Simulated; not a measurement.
## Calculated field gradients at the nuclei for Y₃Ir

The cell is a Materials Project structure (computed, not necessarily an observed phase) whose atoms were relaxed with PBE, the cell held.

Space group Pnma (No. 62); a = 7.2614, b = 9.2846, c = 6.4582 Å.

| site | Wyckoff | site symmetry | x | y | z |
| --- | --- | --- | --- | --- | --- |
| Y1 | 4c | .m. | 0.0362 | 0.2500 | 0.6318 |
| Y5 | 8d | 1 | 0.1752 | 0.0634 | 0.1747 |
| Ir | 4c | .m. | 0.3838 | 0.2500 | 0.4583 |

One atom of each set is listed.

Level of theory: DFT, r2SCAN, plane waves and PAW, scalar-relativistic, 500 eV cutoff, Γ-centred 5×4×5 k-points, Fermi–Dirac smearing 0.05 eV.

C_Q = eQV_zz/h, which is 24.18 MHz for Q = 1 b and V_zz = 10²¹ V/m²; η = (V_xx − V_yy)/V_zz.

¹⁹³Ir: I = 3/2, Q = 751.0 mb. Nuclear quadrupole moments: year-2017 set (Pyykkö).

Task: What field gradients does the calculation give at each kind of site?

Result: 

```json
{"site": "Y1", "atoms": "4", "first shell": "2 Ir at 2.76–2.87 Å, angle 137°", "V_zz (10²¹ V/m²)": "-7.37", "η": "0.66", "C_Q (MHz)": "–"}
{"site": "Y5", "atoms": "8", "first shell": "2 Ir at 2.87–2.94 Å; also 1 Ir at 3.26 Å", "V_zz (10²¹ V/m²)": "-5.84", "η": "0.91", "C_Q (MHz)": "–"}
{"site": "Ir", "atoms": "4", "first shell": "8 Y at 2.76–3.26 Å", "V_zz (10²¹ V/m²)": "20.0", "η": "0.45", "C_Q (MHz)": "363"}
```

At Y1 V_zz runs parallel to the line that joins its two neighbours (within 2°).

Y has no stable isotope with a ground-state quadrupole moment in the table, so no C_Q is given.

With no gap above 0.1 eV, as in a metal, the gradients can converge slowly in k. Spin–orbit coupling is left out, which by the program's warning shifts gradients at and beside heavy atoms such as Ir by some per cent, and by up to a factor of two.

Hardware: 1 thread of AMD EPYC 9R45 96-Core Processor (Zen 5) (x86_64; 32 cores open to the job, memory cap 3.0 GiB, no GPU), a shared host with a load of 0.4 a core. Wall time 72 s, CPU time 72 s, peak memory 2.1 GiB.
